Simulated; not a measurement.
Zr₂CO₂:
```
CELL_PARAMETERS angstrom
      3.30701     0.00000     0.00000
     -1.65350     2.86395     0.00000
      0.00000     0.00000    36.00000
ATOMIC_POSITIONS crystal
  O  0.33333 0.66667 0.43564
  Zr 0.66667 0.33333 0.46116
  C  0.00000 0.00000 0.50000
  Zr 0.33333 0.66667 0.53884
  O  0.66667 0.33333 0.56436
```
The layer is periodic in x and y and isolated along z.

Relaxed with PBE.

### Question
Tabulate the total density of states from DFT-PBE with PAW potentials.

### Answer
States/eV per cell of 5 atoms, means over 0.25 eV bins, energy of the bin centre from the valence-band maximum.

| E (eV) | total |
|---|---|
| -7.85 | 0.00 |
| -7.60 | 0.00 |
| -7.35 | 0.00 |
| -7.10 | 0.00 |
| -6.85 | 0.00 |
| -6.60 | 0.00 |
| -6.35 | 0.00 |
| -6.10 | 0.00 |
| -5.85 | 0.00 |
| -5.60 | 0.46 |
| -5.35 | 1.34 |
| -5.10 | 4.41 |
| -4.85 | 7.62 |
| -4.60 | 5.95 |
| -4.35 | 6.53 |
| -4.10 | 8.35 |
| -3.85 | 7.04 |
| -3.60 | 5.86 |
| -3.35 | 0.44 |
| -3.10 | 0.00 |
| -2.85 | 0.44 |
| -2.60 | 2.10 |
| -2.35 | 3.39 |
| -2.10 | 2.15 |
| -1.85 | 2.08 |
| -1.60 | 2.85 |
| -1.35 | 4.42 |
| -1.10 | 3.83 |
| -0.85 | 1.61 |
| -0.60 | 0.56 |
| -0.35 | 0.37 |
| -0.10 | 0.20 |
| 0.15 | 0.00 |
| 0.40 | 0.00 |
| 0.65 | 0.00 |
| 0.90 | 0.15 |
| 1.15 | 1.41 |
| 1.40 | 2.00 |
| 1.65 | 2.56 |
| 1.90 | 1.65 |
| 2.15 | 0.71 |
| 2.40 | 0.73 |
| 2.65 | 1.03 |
| 2.90 | 2.49 |
| 3.15 | 5.66 |
| 3.40 | 5.29 |
| 3.65 | 3.32 |
| 3.90 | 5.39 |
| 4.15 | 7.78 |
| 4.40 | 3.47 |
| 4.65 | 4.99 |
| 4.90 | 1.80 |
| 5.15 | 1.21 |

Space group P-3m1 (M2XT2 MXene (fcc sites)-type). The layer was typed in or built on a layer type; whether it exists free-standing was not checked. The PBE relaxation kept the symmetry of its start; whether a distortion lowers the energy is not shown. No spin polarisation was allowed. Spin–orbit coupling is left out wherever it is not named.

Potentials: the later of the program's two PAW sets.
